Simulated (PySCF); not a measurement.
A molecule has these computed properties:

```
Property                                                                                            Result
----------------------------------------------------------------------------------------------  ----------
highest occupied level (PBE/def2-TZVP, PySCF; gas phase, geometry B3LYP-D3(BJ)/def2-SVP)          -5.62 eV
highest occupied level (B3LYP/def2-TZVP, PySCF; gas phase, geometry B3LYP-D3(BJ)/def2-SVP)        -6.62 eV
mean static polarisability (PBE/def2-TZVP, PySCF; gas phase, geometry B3LYP-D3(BJ)/def2-SVP)    64.9 bohr³
mean static polarisability (B3LYP/def2-TZVP, PySCF; gas phase, geometry B3LYP-D3(BJ)/def2-SVP)  63.3 bohr³
dipole moment (B3LYP/def2-TZVP, PySCF; gas phase, geometry B3LYP-D3(BJ)/def2-SVP)                   2.46 D
orbital gap (B3LYP/def2-TZVP, PySCF; gas phase, geometry B3LYP-D3(BJ)/def2-SVP)                    6.85 eV
dipole moment (PBE/def2-TZVP, PySCF; gas phase, geometry B3LYP-D3(BJ)/def2-SVP)                     2.31 D
orbital gap (PBE/def2-TZVP, PySCF; gas phase, geometry B3LYP-D3(BJ)/def2-SVP)                      5.13 eV
```

Q: Identify it.
A) C3H4ClFSi (SMILES FC=C=C([SiH3])Cl)
B) C2H4BFO2 (SMILES FB1COCO1)
C) C5H7FO (SMILES C=C1C[C@@](C)(F)O1)
D) C2H6FNbO (SMILES [CH3][Nb]([CH3])(=[O])[F])

A: C, C5H7FO (SMILES C=C1C[C@@](C)(F)O1). The others differ: C2H4BFO2 (SMILES FB1COCO1) has dipole moment 1.01 D (PBE/def2-TZVP, PySCF; gas phase, geometry PBE0-D3(BJ)/def2-SVP) and mean static polarisability 43.0 bohr³ (PBE/def2-TZVP, PySCF; gas phase, geometry PBE0-D3(BJ)/def2-SVP); C2H6FNbO (SMILES [CH3][Nb]([CH3])(=[O])[F]) has highest occupied level -7.10 eV (PBE/def2-TZVP, PySCF; gas phase, geometry PBE0-D3(BJ)/def2-SVP) and highest occupied level -8.29 eV (B3LYP/def2-TZVP, PySCF; gas phase, geometry PBE0-D3(BJ)/def2-SVP); C3H4ClFSi (SMILES FC=C=C([SiH3])Cl) has orbital gap 4.36 eV (PBE/def2-TZVP, PySCF) and highest occupied level -6.61 eV (PBE/def2-TZVP, PySCF).
